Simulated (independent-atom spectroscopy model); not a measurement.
Calculated for a thin film: kinematic factor at the mean atomic weight, Rutherford cross section in the laboratory frame with L'Ecuyer screening, area = atoms × cross section. Energy loss, isotope splitting and nuclear resonances are left out, resolution is ideal, and atoms about as light as the ion give no peak. Conditions: 2 MeV ⁴He ions, scattering angle 170°.

Question: Which composition gives this spectrum?

```
energy (keV)  relative intensity
        1275                28.2
        1472                19.0
        1775               100.0
```

In this model the signal per atom, relative to the largest, is 0.0941 for the peak at 1275, 0.190 for the peak at 1472, 1.00 for the peak at 1775.

A. CsCrCl₃
B. Cs₂CrCl₄
C. Cs₃Cr₂Cl₉
D. Cs₂Cr₂Cl

Answer: A. Assignments: 1275 Cl, 1472 Cr, 1775 Cs. Intensity over signal per atom gives Cl 28.2/0.0941 ≈ 300, Cr 19.0/0.190 ≈ 100, Cs 100.0/1.00 ≈ 100, in the ratio 3 : 1 : 1.
